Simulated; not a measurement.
Crystals of one structure type (cubic perovskite), relaxed and computed with HSE06 (plane waves, PAW).

```tsv
crystal	a (Å)	gap (eV)	B₀ by P(V) fit (GPa)
CaTiO3	3.842	3.42	199
SrTiO3	3.894	3.36	193
BaTiO3	…	…	…
BaZrO3	4.192	4.72	165
BaHfO3	4.175	5.18	170
```

Question: Complete the blanks.

Answer: 
- BaTiO3, a (Å): 3.977
- BaTiO3, gap (eV): 3.25
- BaTiO3, B₀ by P(V) fit (GPa): 186

Not the usual ambient phase: BaTiO3, cubic perovskite. Standing as an ambient phase not checked: CaTiO3, cubic perovskite. All cells were relaxed under the symmetry of their starts (and spin orders); stability against distortions was not tested throughout. Rows with no word on spin ran without spin polarisation. Scalar-relativistic: spin–orbit coupling is off unless named, which matters more the heavier the elements.

Potentials: the later of the program's two PAW sets.
